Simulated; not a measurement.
KTlO$_{2}$:
Space group R-3m, hexagonal axes (No. 166); a = 3.4491 Å, b = 3.4491 Å, c = 18.3010 Å, α = 90.00°, β = 90.00°, γ = 120.00°

```
atom  site  symmetry       x       y       z
----  ----  --------  ------  ------  ------
K       3b       -3m  0.0000  0.0000  0.5000
Tl      3a       -3m  0.0000  0.0000  0.0000
O       6c        3m  0.0000  0.0000  0.2680
```
(The calculation used a cell of 4 atoms; values per cell refer to that cell.)

Relaxed at zero pressure with DFT-r²SCAN with PAW potentials.

Task: The volume is raised by 6 % and shape and atoms relax at that volume. What pressure results, and how do the axes share the change?

Result: -4.3 GPa; a 1.7 %, b 1.7 %, c 2.5 %; the energy rises by 13 meV/atom.

Task: The gap sampled on the k-mesh is 1.31 eV before. And after?

Result: 1.12 eV.

Task: Give the new structure.

Result: 
Space group R-3m, hexagonal axes (No. 166); a = 3.5069 Å, b = 3.5069 Å, c = 18.7641 Å, α = 90.00°, β = 90.00°, γ = 120.00°

| atom | site | symmetry | x | y | z |
|---|---|---|---|---|---|
| K | 3b | -3m | 0.0000 | 0.0000 | 0.5000 |
| Tl | 3a | -3m | 0.0000 | 0.0000 | 0.0000 |
| O | 6c | 3m | 0.0000 | 0.0000 | 0.2696 |

The phase is kept; no other phase was compared at this pressure.

The workflow started from a Materials Project entry (that database holds measured and hypothetical structures alike); the Crystallography Open Database copy checked does not list it. Its standing as an ambient phase is unchecked. The r²SCAN relaxation kept the symmetry of its start; whether a distortion lowers the energy is not shown. Scalar-relativistic: spin–orbit coupling is off unless named, which matters more the heavier the elements.

Potentials: the later of the program's two PAW sets.
